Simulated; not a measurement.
Si in space group Ia-3 (No. 206; Si on 16c) at seven volumes, the unnamed program at the PBEsol level (PAW), atoms relaxed at each in a fixed cubic cell. One row is withheld.

| V (Å³/atom) | P (GPa) |
|---|---|
| 16.374 | 10.30 |
| 16.914 | 6.29 |
| 17.454 | ? |
| 17.994 | 0.01 |
| 18.533 | -2.53 |
| 19.073 | -4.67 |
| 19.613 | -6.48 |

Fit the shown pressures and predict the withheld one.

Third-order Birch–Murnaghan: P = (3/2)B₀(x^(7/2) − x^(5/2))[1 + (3/4)(B′ − 4)(x − 1)] with x = (V₀/V)^(2/3). Least squares on the six rows gives V₀ = 17.990 Å³/atom, B₀ = 89.91 GPa, B′ = 4.16. At V = 17.454, x = 1.0204 and P = 2.90 GPa. The run itself gave 2.98 GPa.

The workflow started from an entry of the Crystallography Open Database (COD), which files this formula under 3 space groups. It is not the phase usual at ambient conditions (space group No. 227). The cell was relaxed with PBEsol under the symmetry of its start; whether a distortion lowers the energy is not shown.

Potentials: the earlier of the program's two PAW sets. The files were generated under PBE; for other functionals the program regenerates the frozen cores, and for LDA and PBEsol the local potential too.
